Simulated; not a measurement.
ZrGeS:
```yaml
crystal:
  lattice:
    - [3.65097, 0.00000, 0.00000]
    - [0.00000, 3.65097, 0.00000]
    - [0.00000, 0.00000, 8.07938]
  atoms:
    - { symbol: Zr, position: [0.00000, 0.50000, 0.72392] }
    - { symbol: Zr, position: [0.50000, 0.00000, 0.27608] }
    - { symbol: Ge, position: [0.50000, 0.50000, 0.00000] }
    - { symbol: Ge, position: [0.00000, 0.00000, 0.00000] }
    - { symbol: S, position: [0.00000, 0.50000, 0.37895] }
    - { symbol: S, position: [0.50000, 0.00000, 0.62105] }
```

Relaxed with PBE. Special points in fractions of this cell's reciprocal vectors: Γ (0.000, 0.000, 0.000); X (0.000, 0.500, 0.000); M (0.500, 0.500, 0.000); Z (0.000, 0.000, 0.500); R (0.000, 0.500, 0.500); A (0.500, 0.500, 0.500).

Problem. List the band energies nearest the Fermi level at these points for PBE in a plane-wave PAW code.

Solution. In eV from the Fermi level; about four levels below and three above (degenerate sets whole), none deeper than 8.9 eV; points with the same levels are listed once.

| k | below | above |
|---|---|---|
| Γ | -2.29 -2.29 -2.23 -1.20 -0.43 | 0.56 0.91 1.12 |
| X | -1.76 -1.76 -0.52 -0.52 | 0.64 0.64 1.78 1.78 |
| M | -3.78 -3.78 -2.30 -2.30 | 2.42 2.42 2.69 2.69 |
| Z | -2.74 -2.74 -2.52 -2.28 -2.28 | 0.03 0.93 1.09 |
| R | -1.98 -1.98 -0.25 -0.25 | 0.80 0.80 1.75 1.75 |
| A | -3.66 -3.66 -2.36 -2.36 | 1.48 1.48 2.45 2.45 |

Space group P4/nmm. The first step of the workflow began from a Materials Project structure, measured or hypothetical; the Crystallography Open Database files this formula in space group No. 129, but the cells were not matched. Its standing as an ambient phase is unchecked. Symmetry was held in the PBE relaxation; its stability against distortions is not shown here. The run is not spin-polarised. Scalar-relativistic: spin–orbit coupling is off unless named, which matters more the heavier the elements.

Potentials: the earlier of the program's two PAW sets.
